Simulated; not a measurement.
TiPbO$_{3}$:
Space group P4mm (No. 99); a = b = 3.8423 Å, c = 4.4847 Å, α = β = γ = 90.00°

| atom | site | symmetry | x | y | z |
|---|---|---|---|---|---|
| Ti | 1b | 4mm | 0.5000 | 0.5000 | 0.4750 |
| Pb | 1a | 4mm | 0.0000 | 0.0000 | 0.0235 |
| O | 1b | 4mm | 0.5000 | 0.5000 | 0.8632 |
| O | 2c | 2mm. | 0.0000 | 0.5000 | 0.3721 |

Relaxed with r²SCAN.

Question: Give the optical modes at the zone centre with their infrared and Raman activity from DFPT, plane-wave PAW r²SCAN.

Answer: Transverse frequencies, without the LO–TO term; a row sums one degenerate level.

```
ω (cm⁻¹)  degeneracy  IR ((D/Å)²/amu)  Raman (Å⁴/amu)  activity  symmetry
--------  ----------  ---------------  --------------  --------  --------
99                 2            13.24              11  IR+Raman         E
171                1             5.89              77  IR+Raman        A1
249                2            83.52             190  IR+Raman         E
277                2             2.28             100  IR+Raman         E
285                1             0.00             120     Raman        B1
401                1            15.01              19  IR+Raman        A1
513                2            26.08             470  IR+Raman         E
741                1            27.36            1000  IR+Raman        A1
```

Question: How high does the top mode go among those that the LO–TO term moves?

Answer: 680 cm⁻¹ for q along x, 680 cm⁻¹ for q along y, 860 cm⁻¹ for q along z.

Its axis ratio c/a = 1.17 departs by over 6 % from that of the usual cell of this phase: another minimum, or an error of the functional. The cell was relaxed with r²SCAN under the symmetry of its start; phonons on a q-mesh show no instability. The run is not spin-polarised. Scalar-relativistic: spin–orbit coupling is off unless named, which matters more the heavier the elements.

Potentials: the later of the program's two PAW sets.
